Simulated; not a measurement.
Convergence of CdPt

```
Cd Pt
1.0
     2.98546    0.00000    0.00000
     0.00000    2.98546    0.00000
     0.00000    0.00000    3.84605
Cd Pt
1 1
Direct
  0.00000 0.00000 0.00000
  0.50000 0.50000 0.50000
```

Atom numbers follow the list: Cd1, Pt2.

The cell is the one relaxed in the Materials Project (mp-1194), not relaxed further here; entries there can be hypothetical.

Spin–orbit coupling is left out, though it moves levels of the heavy atoms by tenths of an eV or more.

The calculation used an electronic-structure code, DFT, LDA, all-electron LAPW, scalar-relativistic.

The runs use a Γ-centred 11×11×9 k mesh, Fermi–Dirac smearing of 0.03 eV, basis error target 0.25 meV/atom, no spin polarisation. One setting is then changed at a time.

```json
{"LAPW cutoff (eV)": "288 (base)", "free energy less the base's (meV/atom)": "0.0", "P (GPa)": "-9.23"}
{"LAPW cutoff (eV)": "90", "free energy less the base's (meV/atom)": "274", "P (GPa)": "-5.97"}
{"LAPW cutoff (eV)": "120", "free energy less the base's (meV/atom)": "56.0", "P (GPa)": "-8.60"}
{"LAPW cutoff (eV)": "180", "free energy less the base's (meV/atom)": "3.2", "P (GPa)": "-9.19"}
{"LAPW cutoff (eV)": "400", "free energy less the base's (meV/atom)": "0.0", "P (GPa)": "-9.23"}
```

Timing: 5 timed runs behind this (inputs of 2 atoms) took 56 s to 2.3 min of wall time each (median 79 s), on one thread of Arm Neoverse N1 (where recorded). Launch command: `dft run input.yaml --threads 1 --pin off --max-ram 2048MiB --backend cpu --events-out ev --progress --plain --runs-dir out`. Some hosts were shared, and the program was a development build.
